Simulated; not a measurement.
SnS2:
```
SnS2
1.0
    3.66271     0.00000     0.00000
   -1.83135     3.17200     0.00000
    0.00000     0.00000     6.00770
Sn S
1 2
Cartesian
  0.00000   0.00000   0.00000
  0.00000   2.11466   1.46194
  1.83135   1.05733   4.54576
```

Relaxed with r²SCAN+D4.

### Question
Give the Bader charges and basin volumes of the independent atoms, r²SCAN+D4 in a plane-wave PAW code.

### Answer


| atom | Bader charge (e) | Bader volume (Å³) |
|---|---|---|
| Sn1 | +1.70 | 14.4 |
| S2 | -0.85 | 27.7 |

Space group P-3m1 (CdI2 type). Symmetry was held in the r²SCAN+D4 relaxation. Scalar-relativistic: spin–orbit coupling is off unless named, which matters more the heavier the elements.

Potentials: the later of the program's two PAW sets.
